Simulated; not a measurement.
Bi2S3, one structure, two calculations

Cell: a COD entry, ions relaxed with PBE at fixed cell.

```cif
data_Bi2S3
_symmetry_space_group_name_H-M 'Pnma'
_symmetry_Int_Tables_number 62
_cell_length_a 11.3450
_cell_length_b 3.9940
_cell_length_c 11.1930
_cell_angle_alpha 90.000
_cell_angle_beta 90.000
_cell_angle_gamma 90.000
loop_
_atom_site_label
_atom_site_type_symbol
_atom_site_symmetry_multiplicity
_atom_site_Wyckoff_symbol
_atom_site_fract_x
_atom_site_fract_y
_atom_site_fract_z
Bi1 Bi 4 c 0.4866 0.2500 0.3251
Bi5 Bi 4 c 0.3388 0.7500 0.0320
S9 S 4 c 0.2845 0.2500 0.1922
S13 S 4 c 0.5498 0.7500 0.1292
S17 S 4 c 0.3780 0.7500 0.4438
```

One atom of each set is listed.

First run. Level of theory: DFT, PBE, plane waves and PAW, scalar-relativistic, 420 eV cutoff, Γ-centred 3×7×3 k-points, Fermi–Dirac smearing 0.02 eV.

```csv
site,V_zz (10²¹ V/m²),η
Bi1,7.66,0.99
Bi5,-19.52,0.08
S9,-2.67,0.34
S13,4.24,0.94
S17,-8.90,0.16
```

Second run. The same atoms and settings, except that the functional is r2SCAN and the cutoff is 500 eV.

Q: Given the first result, estimate the second.

A: 

| site | V_zz | η | change of V_zz |
| --- | --- | --- | --- |
| Bi1 | 8.96 | 0.97 | +1.30 |
| Bi5 | -22.2 | 0.08 | -2.73 |
| S9 | -2.83 | 0.21 | -0.16 |
| S13 | 4.61 | 0.84 | +0.37 |
| S17 | -8.99 | 0.18 | -0.09 |

The largest change of V_zz is on Bi5, from -19.52 to -22.2. In per cent, |V_zz| changes by +14 to +17 on Bi, +1 to +9 on S (all sites that start above 0.5).

Spin–orbit coupling is left out, which by the program's warning shifts gradients at and beside heavy atoms such as Bi by some per cent, and by up to a factor of two.

Time and hardware: of two timed runs behind this (inputs of 20 atoms), the shorter took 2.6 min of wall time and the longer 4 min, on 2 threads of Intel Xeon at 2.5 GHz (Skylake/Cascade Lake). Launch command: `dft run input.yaml --threads 2 --pin off --max-ram 5120MiB --backend cpu --events-out ev --progress --plain --runs-dir out`. The hosts were shared, and the program was a development build.
